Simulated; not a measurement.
# Is this BPd stable against decomposition?

These are results of DFT PBE, scalar-relativistic, plane waves, PAW, not measurements. Settings: cutoff 420 eV, Γ-centred meshes spaced at most about 0.3 Å⁻¹, and about 0.25 Å⁻¹ or finer for metals (2π included), Gaussian smearing. No spin polarisation.

Energies over the elements count from the elements' standard structures at the same level, with no fitted energy shifts.

These are static total energies at zero pressure.

The competitors are the elements and 6 reference phases of this chemical system (from databases or known types: B2Pd5, B3Pd16, BPd2, BPd3, BPd5, BPd6), relaxed at the same level; other known phases may be missing.

The candidate was reached from: caesium chloride type (Pm-3m).

Space group Pm-3m (No. 221). a = 2.775 Å, b = 2.775 Å, c = 2.775 Å, α = 90.00°, β = 90.00°, γ = 90.00°
```
atom  site  symmetry       x       y       z
   B    1b      m-3m  0.5000  0.5000  0.5000
  Pd    1a      m-3m  0.0000  0.0000  0.0000
```

Question: Is it stable, and against what?

Answer: Not stable. Its formation energy is 0.538 eV/atom. The lowest competing mixture at this composition is this:

```csv
phase,space group,source,share of atoms,ΔE_f (eV/atom)
B,-,element,0.2500,0.000
BPd2,Pnnm (No. 58),COD,0.7500,-0.275
```

The mixture lies at -0.206 eV/atom, and the candidate lies 0.74 eV/atom above it. The candidate matches no cell in the subsets of the Crystallography Open Database and the Materials Project at hand. A phase this far over the hull is unlikely to be made. It has the caesium chloride type.
